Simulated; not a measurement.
ScAu:
Space group Pm-3m (No. 221); a = 3.3214 Å, b = 3.3214 Å, c = 3.3214 Å, α = 90.00°, β = 90.00°, γ = 90.00°

| atom | site | symmetry | x | y | z |
|---|---|---|---|---|---|
| Sc | 1b | m-3m | 0.5000 | 0.5000 | 0.5000 |
| Au | 1a | m-3m | 0.0000 | 0.0000 | 0.0000 |

This is the LDA-relaxed structure.

Problem. All from the unnamed program at the LDA level (PAW), unless another level is named. Give the density of states at the Fermi level.

Solution. 0.76 states/eV per atom (mean over ±0.08 eV).

Problem. What about the formation energy from the elements (no fitted shifts)?

Solution. -0.86 eV/atom.

The first step of the workflow began from a Materials Project structure, measured or hypothetical; the Crystallography Open Database files this formula in space group No. 221, but the cells were not matched. Whether it is the stable phase at ambient conditions was not checked. The cell was relaxed with LDA under the symmetry of its start; of distortions, only those at the zone centre were tested. No spin polarisation was allowed. The references are the lowest solids computed at this level, not always the standard phases. Scalar-relativistic: spin–orbit coupling is off unless named, which matters more the heavier the elements.

Potentials: the later of the program's two PAW sets.
